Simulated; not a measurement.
F:
```cif
data_F8
_chemical_formula_sum 'F8'
_space_group_name_H-M_alt 'C2/c'
_space_group_IT_number 15
_space_group_name_Hall '-C 2yc'
_cell_length_a 6.10006
_cell_length_b 3.75185
_cell_length_c 6.88250
_cell_angle_alpha 90.000
_cell_angle_beta 93.036
_cell_angle_gamma 90.000
loop_
_atom_site_label
_atom_site_type_symbol
_atom_site_symmetry_multiplicity
_atom_site_Wyckoff_symbol
_atom_site_fract_x
_atom_site_fract_y
_atom_site_fract_z
_atom_site_occupancy
F1 F 8 f 0.25171 0.33343 0.09242 1
```
(The calculation used a cell of 4 atoms; values per cell refer to that cell.)

This is the PBE-relaxed structure.

All from the unnamed program at the PBE level (PAW), unless another level is named. Give the band gap.

3.13 eV (direct).

And the valence-band maximum?

at Γ.

The cell was relaxed with PBE under the symmetry of its start. The substance is a gas or liquid at ambient conditions; this is its low-temperature solid. A crystal of weakly bound molecules computed without a dispersion correction: the cell and the soft elastic constants depend strongly on that.

Potentials: the later of the program's two PAW sets.
